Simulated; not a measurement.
Input:

Input:
```yaml
crystal:
  lattice:
    - [2.72617035, 0.0, 0.0]
    - [-1.363085175, 2.3609327782, 0.0]
    - [0.0, 0.0, 8.710006015]
  atoms:
    - { symbol: Tc, position: [0.0, 0.0, 0.0] }
    - { symbol: Tc, position: [0.0, 0.0, 0.5] }
    - { symbol: Tc, position: [0.3333333333, 0.6666666667, 0.25] }
    - { symbol: Tc, position: [0.6666666667, 0.3333333333, 0.75] }
kpoints:
  mp_grid: { grid: [17, 17, 5] }
basis: { xc_grid: 2 }
hamiltonian:
  xc: pbesol
  pseudopotentials: { kind: paw }
scf:
  occupations: { method: gaussian, width: 0.1 }
relax:
  f_tol: 0.01
  max_steps: 60
  cell: { stress_tol: 0.015 }
output: { eigenvalues: true }
```

Output (shortened):

```
Pseudopotential: Tc, paw, valence charge 15
Functional definition: PBEsol
Crystal: 4 atoms, lattice volume = 56.060 Å³
Basis set: ecut = 500 eV, 1387 PW (Γ), exchange–correlation on 40×40×128 points (8 copies of the dense FFT grid, shifted against one another)
Bands: 36, of which v1, the nominal top of the filled ones, is band 30 counted from 1 (29 counted from 0)
Symmetry: 24 space group operations
Space group: P63/mmc (ITA 194), of the structure as read, at distance tolerance 3.8e-5 Å
k-points: 99 of 1445
SCF 1 converged in 7 iterations: F = -21350.732305 eV  dr2 = 1.53e-8
relax step   1: F+E_penalty+E_count = -21350.73230512 eV  Δ(F+E_penalty+E_count) = +0.000e0 eV  max|allowed force component| = 1.619e-17 eV/Å  Δτ_max = 0.0000 Å  P = -0.071 GPa  Ω = 56.060 Å³  (7 SCF iters, dr2 threshold 1.00e-7 eV, accepted)
Crystal: 4 atoms, lattice volume = 56.015 Å³
SCF 2 converged in 6 iterations: F = -21350.732422 eV  dr2 = 8.17e-12
relax step   2: F+E_penalty+E_count = -21350.73242243 eV  Δ(F+E_penalty+E_count) = -1.173e-4 eV  max|allowed force component| = 1.850e-17 eV/Å  Δτ_max = 0.0000 Å  P = +0.191 GPa  Ω = 56.015 Å³  energy of the carried Pulay correction = +5.389e-6 eV  (6 SCF …
Crystal: 4 atoms, lattice volume = 56.052 Å³
SCF 3 converged in 6 iterations: F = -21350.732568 eV  dr2 = 1.61e-12
relax step   3: F+E_penalty+E_count = -21350.73256816 eV  Δ(F+E_penalty+E_count) = -1.457e-4 eV  max|allowed force component| = 2.053e-17 eV/Å  Δτ_max = 0.0000 Å  P = -0.023 GPa  Ω = 56.052 Å³  energy of the carried Pulay correction = +1.157e-6 eV  (6 SCF …
Crystal: 4 atoms, lattice volume = 56.047 Å³
SCF 4 converged in 7 iterations: F = -21350.732569 eV  dr2 = 2.77e-16
relax step   4: F+E_penalty+E_count = -21350.73256899 eV  Δ(F+E_penalty+E_count) = -8.219e-7 eV  max|allowed force component| = 1.619e-17 eV/Å  Δτ_max = 0.0000 Å  P = +0.004 GPa  Ω = 56.047 Å³  energy of the carried Pulay correction = +1.684e-6 eV  (7 SCF …
Crystal: 4 atoms, lattice volume = 56.047 Å³
SCF 5 converged in 8 iterations: F = -21350.732567 eV  dr2 = 6.57e-18
relax step   5: F+E_penalty+E_count = -21350.73256671 eV  Δ(F+E_penalty+E_count) = +2.272e-6 eV  max|allowed force component| = 1.619e-17 eV/Å  Δτ_max = 0.0000 Å  P = +0.004 GPa  Ω = 56.047 Å³  stress off target by 7.07e-3 GPa  SCF on the basis re-selected at …
SCF converged after 8 iterations
Stability not checked: this state was not tested for a lower state beside it, because too few of the mixer's solves of this state at the end of the SCF gave a …
Free energy (F): -21350.732567 eV
Harris-Foulkes:  -21350.732567 eV  (|F-HF|=3.64e-12)
Internal energy: -21350.716837 eV  (E = F + TS)
E sigma→0 (E₀):  -21350.724702 eV
Entropy (-TS):   -0.015730 eV (-3.933 meV/atom)
Fermi energy:    22.866695 eV
--- Per-component energies (eV) ---
  E_band       = -169.065374
  E_kinetic    = 2495.112957
  E_local      = -4661.906426  (includes V_loc(G=0)·N_el)
  E_nonlocal   = 1154.692058
  E_hartree    = 1254.356613
  E_xc         = -952.714135
  E_vxc        = -1177.706506  (∫ρ·V_xc dr)
  E_paw        = -12878.568282  (= ΣΔE_a)
  E_vpaw       = -487.970629  (= ΣTr[D̂ρ^β])
  E_aug_tail   = -0.000053  (compensation charges beyond the density's cutoff)
  E_ewald      = -7762.596946
  E_core_change = 0.907378  (= ΣΔE_core)
  E_smearing   = -0.015730  (= −TS)
  E_closure    = 0.000000  (closes the sum)
  Σ components = -21350.732567   (vs F -21350.732567, Δ=0.00e0)
--- Forces (eV/Å), atoms counted from 1 ---
  atom   1  Tc     0.00000000     0.00000000     0.00000000
  atom   2  Tc     0.00000000     0.00000000     0.00000000
  atom   3  Tc     0.00000000     0.00000000     0.00000000
  atom   4  Tc     0.00000000     0.00000000     0.00000000
  max |Σ_I F_I| component: 0.0 eV/Å
--- Stress (GPa, compression-positive) ---
        0.002550       0.000000       0.000000
        0.000000       0.002550       0.000000
        0.000000       0.000000       0.007073
  P = ⅓ Tr σ = 0.0041 GPa (0.041 kbar)
--- Band table (eV; the first three rows and the last of 99) ---
  k-point 0: bands = ["-43.9565", "-43.8449", "-43.8019", "-43.6872", "-16.6577", "-16.0047", "-15.9100", "-15.4504", "-15.4504", "-15.3545", "-15.3545", "-15.3461", "-15.3461", "-15.2486", "-15.2486", "-15.2136", "15.3389", "17.2114", "17.2605", "17.3021", …
  k-point 1: bands = ["-43.9503", "-43.8696", "-43.7769", "-43.6937", "-16.6245", "-16.1825", "-15.7281", "-15.4455", "-15.4455", "-15.3816", "-15.3816", "-15.3188", "-15.3188", "-15.2536", "-15.2536", "-15.2510", "15.4526", "16.8316", "17.2457", "17.4702", …
  k-point 2: bands = ["-43.9321", "-43.9039", "-43.7418", "-43.7127", "-16.5276", "-16.3754", "-15.5243", "-15.4314", "-15.4314", "-15.4094", "-15.4094", "-15.3588", "-15.2906", "-15.2906", "-15.2681", "-15.2681", "15.7800", "16.2735", "17.3367", "17.4422", …
  k-point 98: bands = ["-43.6757", "-43.6751", "-43.6296", "-43.6291", "-16.3311", "-16.3256", "-16.2702", "-16.2064", "-16.0732", "-16.0444", "-15.9834", "-15.9338", "-15.6286", "-15.6038", "-15.5662", "-15.5072", "18.1674", "18.2001", "18.9611", "19.0515", …
--- Relaxed structure (4 steps of the walk, 4 accepted, 1 SCFs on fresh bases) ---
  F+E_penalty+E_count = -21350.73256671 eV   max|allowed force component| = 1.619e-17 eV/Å   (the final SCF, on the basis selected at the relaxed cell)
  cell:  # Å, volume = 56.0468 Å³
    - [2.723802048097616, 0.0, 0.0]
    - [-1.361901024048808, 2.358881768532619, 0.0]
    - [0.0, 0.0, 8.723069328017944]
  atoms:
    - { symbol: Tc, position: [0.0, 0.0, 0.0] }
    - { symbol: Tc, position: [0.0, 0.0, 0.5] }
    - { symbol: Tc, position: [0.33333333333333337, 0.6666666666666669, 0.25] }
    - { symbol: Tc, position: [0.6666666666666667, 0.33333333333333337, 0.7500000000000002] }
```

Cost: around 60 core-seconds (rough) on shared cores.

Space group P6_3/mmc (dhcp (α-La type)). The workflow started from a Materials Project entry (that database holds measured and hypothetical structures alike). Its sites differ from those of the usual phase in this space group: another stacking or structure type. The cell was relaxed with PBEsol under the symmetry of its start; its stability against distortions is not shown here. The run is not spin-polarised. Scalar-relativistic: spin–orbit coupling is off unless named, which matters more the heavier the elements.

Potentials: the later of the program's two PAW sets.

The program is a plane-wave DFT code.
